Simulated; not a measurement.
Data:

ZnO:
```cif
data_O2Zn2
_chemical_formula_sum 'Zn2 O2'
_space_group_name_H-M_alt 'P 1'
_space_group_IT_number 1
_cell_length_a 2.97724
_cell_length_b 2.97724
_cell_length_c 5.12606
_cell_angle_alpha 90.000
_cell_angle_beta 90.000
_cell_angle_gamma 120.000
loop_
_space_group_symop_operation_xyz
  'x, y, z'
loop_
_atom_site_label
_atom_site_type_symbol
_atom_site_fract_x
_atom_site_fract_y
_atom_site_fract_z
_atom_site_occupancy
Zn1 Zn 0.00000 0.00000 0.00000 1
Zn2 Zn 0.00000 0.00000 0.50000 1
O1 O 0.33333 0.66667 0.25000 1
O2 O 0.66667 0.33333 0.75000 1
```

This is the r²SCAN-relaxed structure.

Task: All from the unnamed program at the r²SCAN level (PAW), unless another level is named. Give the Bader charges.

Result: Zn +1.31, O -1.31 e.

Space group P6_3/mmc (NiAs type). The start of the workflow was typed in or built on a structure type; the Crystallography Open Database copy checked does not list it. It is not the phase usual at ambient conditions (space group No. 186). Symmetry was held in the r²SCAN relaxation; its stability against distortions is not shown here.

Potentials: the earlier of the program's two PAW sets. The files were generated under PBE; for other functionals the program regenerates the frozen cores, and for LDA and PBEsol the local potential too.
